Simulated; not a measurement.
Input file for the program:

Input:
```yaml
crystal:
  lattice:
    - [2.295549192, -6.9288484509, 0.0]
    - [2.295549192, 6.9288484509, 0.0]
    - [0.0, 0.0, 6.7727062394]
  atoms:
    - { symbol: La, position: [0.9529922525, 0.0470077475, 0.25] }
    - { symbol: La, position: [0.0470077475, 0.9529922525, 0.75] }
    - { symbol: La, position: [0.7741454135, 0.2258545865, 0.75] }
    - { symbol: La, position: [0.2258545865, 0.7741454135, 0.25] }
    - { symbol: Ge, position: [0.5991199487, 0.4008800513, 0.4437635425] }
    - { symbol: Ge, position: [0.4008800513, 0.5991199487, 0.5562364575] }
    - { symbol: Ge, position: [0.4008800513, 0.5991199487, 0.9437635425] }
    - { symbol: Ge, position: [0.5991199487, 0.4008800513, 0.0562364575] }
kpoints:
  mp_grid: { grid: [10, 10, 6] }
hamiltonian:
  xc: r2scan
  pseudopotentials: { kind: paw }
scf:
  occupations: { method: gaussian, width: 0.05 }
relax:
  f_tol: 0.01
  max_steps: 60
  cell: { stress_tol: 0.008 }
output: { eigenvalues: true }
```

Output (shortened):

```
Pseudopotential: La, paw, valence charge 11
Pseudopotential: Ge, paw, valence charge 14
Functional definition: r2SCAN
Crystal: 8 atoms, lattice volume = 215.447 Å³
Basis set: ecut = 500 eV, 5497 PW (Γ), exchange–correlation on 216×216×200 points (64 copies of the dense FFT grid, shifted against one another)
Bands: 60, of which v1, the nominal top of the filled ones, is band 50 counted from 1 (49 counted from 0)
Symmetry: 8 space group operations
Space group: Cmcm (ITA 63), of the structure as read, at distance tolerance 6.0e-5 Å
k-points: 124 of 600
SCF 1 converged in 9 iterations: F = -42277.870025 eV  dr2 = 2.03e-8
relax step   1: F+E_penalty+E_count = -42277.87002541 eV  Δ(F+E_penalty+E_count) = +0.000e0 eV  max|allowed force component| = 1.362e-2 eV/Å  Δτ_max = 0.0000 Å  P = -0.034 GPa  Ω = 215.447 Å³  (9 SCF iters, dr2 threshold 1.00e-7 eV, accepted)
Crystal: 8 atoms, lattice volume = 215.196 Å³
Basis set: ecut = 500 eV, 5489 PW (Γ), exchange–correlation on 216×216×200 points (64 copies of the dense FFT grid, shifted against one another)
SCF 2 converged in 8 iterations: F = -42277.870325 eV  dr2 = 1.28e-8
relax step   2: F+E_penalty+E_count = -42277.87032537 eV  Δ(F+E_penalty+E_count) = -3.000e-4 eV  max|allowed force component| = 9.298e-3 eV/Å  Δτ_max = 0.0060 Å  P = +0.018 GPa  Ω = 215.196 Å³  energy of the carried Pulay correction = +6.598e-5 eV  (8 SCF …
Crystal: 8 atoms, lattice volume = 215.288 Å³
SCF 3 converged in 7 iterations: F = -42277.870367 eV  dr2 = 9.61e-10
relax step   3: F+E_penalty+E_count = -42277.87036726 eV  Δ(F+E_penalty+E_count) = -4.189e-5 eV  max|allowed force component| = 1.692e-3 eV/Å  Δτ_max = 0.0021 Å  P = +0.003 GPa  Ω = 215.288 Å³  energy of the carried Pulay correction = +4.180e-5 eV  (7 SCF …
Crystal: 8 atoms, lattice volume = 215.344 Å³
SCF 4 converged in 7 iterations: F = -42277.870351 eV  dr2 = 1.44e-10
relax step   4: F+E_penalty+E_count = -42277.87035061 eV  Δ(F+E_penalty+E_count) = +1.665e-5 eV  max|allowed force component| = 5.689e-3 eV/Å  Δτ_max = 0.0007 Å  P = -0.015 GPa  Ω = 215.344 Å³  energy of the carried Pulay correction = +2.697e-5 eV  (7 SCF …
Crystal: 8 atoms, lattice volume = 215.297 Å³
SCF 5 converged in 9 iterations: F = -42277.870370 eV  dr2 = 1.09e-12
relax step   5: F+E_penalty+E_count = -42277.87036959 eV  Δ(F+E_penalty+E_count) = -2.332e-6 eV  max|allowed force component| = 9.531e-4 eV/Å  Δτ_max = 0.0003 Å  P = +0.001 GPa  Ω = 215.297 Å³  energy of the carried Pulay correction = +3.951e-5 eV  (9 SCF iters, accepted)
Crystal: 8 atoms, lattice volume = 215.323 Å³
SCF 6 converged in 8 iterations: F = -42277.870368 eV  dr2 = 5.37e-11
relax step   6: F+E_penalty+E_count = -42277.87036808 eV  Δ(F+E_penalty+E_count) = +1.505e-6 eV  max|allowed force component| = 4.341e-4 eV/Å  Δτ_max = 0.0007 Å  P = -0.002 GPa  Ω = 215.323 Å³  energy of the carried Pulay correction = +3.257e-5 eV  (8 SCF …
Crystal: 8 atoms, lattice volume = 215.323 Å³
SCF 7 converged in 7 iterations: F = -42277.870340 eV  dr2 = 4.50e-13
relax step   7: F+E_penalty+E_count = -42277.87034044 eV  Δ(F+E_penalty+E_count) = +2.764e-5 eV  max|allowed force component| = 4.384e-4 eV/Å  Δτ_max = 0.0000 Å  P = -0.002 GPa  Ω = 215.323 Å³  stress off target by 4.15e-3 GPa  SCF on the basis re-selected at …
SCF converged after 7 iterations
Stability not checked: this state was not tested for a lower state beside it, because too few of the mixer's solves of this state at the end of the SCF gave a …
Free energy (F): -42277.870340 eV
Harris-Foulkes:  -42277.870340 eV  (|F-HF|=1.46e-11)
Internal energy: -42277.863793 eV  (E = F + TS)
E sigma→0 (E₀):  -42277.867067 eV
Entropy (-TS):   -0.006548 eV (-0.818 meV/atom)
Fermi energy:    11.447590 eV
--- Per-component energies (eV) ---
  E_band       = -629.514673
  E_kinetic    = 1214.703246
  E_local      = -11401.658007  (includes V_loc(G=0)·N_el)
  E_nonlocal   = 2049.840326
  E_hartree    = 4961.498598
  E_xc         = -807.976955
  E_vxc        = -916.608841  (∫ρ·V_xc dr)
  E_paw        = -29882.534244  (= ΣΔE_a)
  E_vpaw       = -1546.528180  (= ΣTr[D̂ρ^β])
  E_aug_tail   = 0.000071  (compensation charges beyond the density's cutoff)
  E_vtau       = 47.739585  (kinetic-family band-sum trace: ∫τ·v_τ [+ j·A + Jᵃ·Aᵃ] dr)
  E_ewald      = -8407.667814
  E_core_change = -4.069013  (= ΣΔE_core)
  E_smearing   = -0.006548  (= −TS)
  E_closure    = 0.000000  (closes the sum)
  Σ components = -42277.870340   (vs F -42277.870340, Δ=0.00e0)
--- Forces (eV/Å), atoms counted from 1 ---
  atom   1  La     0.00000000    -0.00009575     0.00000000
  atom   2  La     0.00000000     0.00009575     0.00000000
  atom   3  La     0.00000000     0.00013217     0.00000000
  atom   4  La     0.00000000    -0.00013217     0.00000000
  atom   5  Ge     0.00000000    -0.00032820    -0.00043843
  atom   6  Ge     0.00000000     0.00032820     0.00043843
  atom   7  Ge     0.00000000     0.00032820    -0.00043843
  atom   8  Ge     0.00000000    -0.00032820     0.00043843
  max |Σ_I F_I| component: 0.00e0 eV/Å
--- Stress (GPa, compression-positive) ---
       -0.000084       0.000000       0.000000
        0.000000      -0.003225       0.000000
        0.000000       0.000000      -0.004153
  P = ⅓ Tr σ = -0.0025 GPa (-0.025 kbar)
--- Band table (eV; the first three rows and the last of 124) ---
  k-point 0: bands = ["-22.4830", "-22.3782", "-22.3526", "-22.3131", "-13.3231", "-13.3089", "-13.2658", "-13.2630", "-13.2390", "-13.2309", "-13.2245", "-13.2195", "-13.1968", "-13.1916", "-13.1873", "-13.1857", "-13.1705", "-13.1702", "-13.1634", …
  k-point 1: bands = ["-22.4761", "-22.3852", "-22.3501", "-22.3159", "-13.3214", "-13.3086", "-13.2675", "-13.2669", "-13.2335", "-13.2300", "-13.2242", "-13.2177", "-13.1968", "-13.1926", "-13.1882", "-13.1877", "-13.1701", "-13.1701", "-13.1628", …
  k-point 2: bands = ["-22.4569", "-22.4044", "-22.3430", "-22.3233", "-13.3169", "-13.3089", "-13.2724", "-13.2713", "-13.2278", "-13.2242", "-13.2232", "-13.2142", "-13.1960", "-13.1950", "-13.1929", "-13.1906", "-13.1697", "-13.1696", "-13.1610", …
  k-point 123: bands = ["-22.4119", "-22.4119", "-22.3525", "-22.3525", "-13.3117", "-13.3117", "-13.2743", "-13.2743", "-13.2255", "-13.2255", "-13.2156", "-13.2156", "-13.1954", "-13.1954", "-13.1941", "-13.1941", "-13.1690", "-13.1690", "-13.1582", …
--- Relaxed structure (6 steps of the walk, 5 accepted, 1 SCFs on fresh bases) ---
  F+E_penalty+E_count = -42277.87034044 eV   max|allowed force component| = 4.384e-4 eV/Å   (the final SCF, on the basis selected at the relaxed cell)
  cell:  # Å, volume = 215.3229 Å³
    - [2.2917261253577057, -6.928449587590046, 0.0]
    - [2.2917261253577057, 6.928449587590046, 0.0]
    - [0.0, 0.0, 6.780495586485185]
  atoms:
    - { symbol: La, position: [0.9529724985370696, 0.0470275014629305, 0.25] }
    - { symbol: La, position: [0.0470275014629305, 0.9529724985370696, 0.7499999999999999] }
    - { symbol: La, position: [0.7737876786369688, 0.2262123213630312, 0.7499999999999999] }
    - { symbol: La, position: [0.2262123213630312, 0.7737876786369688, 0.25] }
    - { symbol: Ge, position: [0.5994061001839736, 0.4005938998160264, 0.4435464322097524] }
    - { symbol: Ge, position: [0.4005938998160264, 0.5994061001839736, 0.5564535677902477] }
    - { symbol: Ge, position: [0.4005938998160264, 0.5994061001839736, 0.9435464322097523] }
    - { symbol: Ge, position: [0.5994061001839736, 0.4005938998160264, 0.056453567790247676] }
```

Cost: around 20 core-minutes (rough) on shared cores.

The workflow started from a Materials Project entry (that database holds measured and hypothetical structures alike); the Crystallography Open Database files this formula in space group No. 63, but the cells were not matched. Whether it is the stable phase at ambient conditions was not checked. The cell was relaxed with r²SCAN under the symmetry of its start; its stability against distortions is not shown here. Spin–orbit coupling is left out wherever it is not named.

Potentials: the later of the program's two PAW sets.

The program is a plane-wave DFT code.
